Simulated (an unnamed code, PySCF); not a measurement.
# ClRb (SMILES [Cl][Rb]): values from several kinds of calculation

**Molecular properties.** Dipole moment: 10.83 D (B3LYP/def2-TZVPD, PySCF) [1]. Dipole moment: 11.13 D (CAM-B3LYP/def2-TZVPD, PySCF) [2]. Dipole moment: 10.70 D (PBE/def2-TZVPD, PySCF) [2]. Dipole moment: 10.89 D (PBE0/def2-TZVPD, PySCF) [1]. Dipole moment: 11.26 D (ωB97X/def2-TZVPD, PySCF) [2]. Highest occupied level: -5.65 eV (B3LYP/def2-TZVPD, PySCF) [1]. Highest occupied level: -7.22 eV (CAM-B3LYP/def2-TZVPD, PySCF) [2]. Highest occupied level: -4.62 eV (PBE/def2-TZVPD, PySCF) [2]. Highest occupied level: -5.89 eV (PBE0/def2-TZVPD, PySCF) [1]. Highest occupied level: -8.25 eV (ωB97X/def2-TZVPD, PySCF) [2]. Mean static polarisability: 43.2 bohr³ (B3LYP/def2-TZVPD, PySCF) [1]. Mean static polarisability: 40.0 bohr³ (CAM-B3LYP/def2-TZVPD, PySCF) [2]. Mean static polarisability: 48.2 bohr³ (PBE/def2-TZVPD, PySCF) [2]. Mean static polarisability: 41.1 bohr³ (PBE0/def2-TZVPD, PySCF) [1]. Mean static polarisability: 38.3 bohr³ (ωB97X/def2-TZVPD, PySCF) [2]. Orbital gap: 4.01 eV (B3LYP/def2-TZVPD, PySCF) [1]. Orbital gap: 6.22 eV (CAM-B3LYP/def2-TZVPD, PySCF) [2]. Orbital gap: 2.73 eV (PBE/def2-TZVPD, PySCF) [2]. Orbital gap: 4.53 eV (PBE0/def2-TZVPD, PySCF) [1]. Orbital gap: 8.14 eV (ωB97X/def2-TZVPD, PySCF) [2]. Atomisation energy: 103.2 kcal/mol (CCSD(T)/CBS(def2-TZVPP,def2-QZVPP) + [CCSDT(Q) - CCSD(T)]/def2-QZVPP + [CCSDTQ - CCSDT(Q)]/def2-SVP, the unnamed code) [3].

[1] gas phase, geometry PBE0-D3(BJ)/def2-TZVPD. [2] gas phase, geometry B3LYP-D3(BJ)/def2-TZVPD. [3] electronic, to ground-state atoms. No spin-orbit coupling.

Each value carries the errors of the level beside it; levels differ from row to row.
